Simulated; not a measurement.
LaF2: balancing the decomposition

All numbers below come from an electronic-structure code, DFT PBE, scalar-relativistic, plane waves, PAW. Settings: cutoff 420 eV, Γ-centred meshes spaced at most about 0.3 Å⁻¹, and about 0.25 Å⁻¹ or finer for metals (2π included), Gaussian smearing. No spin polarisation.

The zero of energy is the elements' standard structures at the same level (F₂ as a molecule); no fitted shifts are applied.

These are static total energies at zero pressure. In LaF2 I4/mmm an odd number of electrons in the primitive cell allows no gap without spin; a larger cell or a magnetic state could open one. A magnetic state wasn't ruled out in cells without spin, among them LaF2 I4/mmm.

A trial structure of LaF2 (reached from: random cell; relaxed: space group I4/mmm (No. 139), a = 3.439 Å, c = 7.577 Å) has a formation energy of -3.342 eV/atom. At its composition the lowest mixture among the elements and 2 reference phases computed alike (others may be missing) consists of these:

| phase | source | ΔE_f (eV/atom) |
| --- | --- | --- |
| La (solid) | element | 0.000 |
| LaF3 (P-3c1) | Materials Project | -4.139 |

Question: Write the balanced decomposition and find its energy per atom, per formula unit and per mole of formula units.

Answer: Balancing La and F gives 3 LaF2 → La + 2 LaF3. The left side holds 9 atoms, and the products take 1/9 (La) and 8/9 (LaF3) of them. The mixture therefore lies at 1/9 × (0.000) + 8/9 × (-4.139) = -3.679 eV/atom. The reaction energy is -3.679 − (-3.342) = -0.337 eV/atom. Times 3 atoms that is -1.011 eV per LaF2, and times 96.485 it is -98 kJ per mole of LaF2. Decomposition is downhill, so the trial structure is unstable against this mixture.
